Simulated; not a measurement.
Question: Monolayer Bi₂Pd (planar pentagonal (Cairo)-type, P4/mbm in the vacuum cell, 6 atoms) is relaxed with plane-wave PAW r²SCAN+D4. What in-plane lattice and thickness result?

Answer: a = 6.951 Å; 0.00 Å between the outermost nuclei.

Electronic character: no gap, with almost no states at the Fermi level. Work function: 4.94 eV. Bader charges: Pd -0.37, Bi +0.19 e.

The layer was typed in or built on a layer type; whether it exists free-standing was not checked. It is flat by the symmetry kept. Symmetry was held in the r²SCAN+D4 relaxation; whether a distortion lowers the energy is not shown. No spin polarisation was allowed. The pairwise dispersion correction was not fitted to metals. Spin–orbit coupling is left out wherever it is not named.

Potentials: the later of the program's two PAW sets.
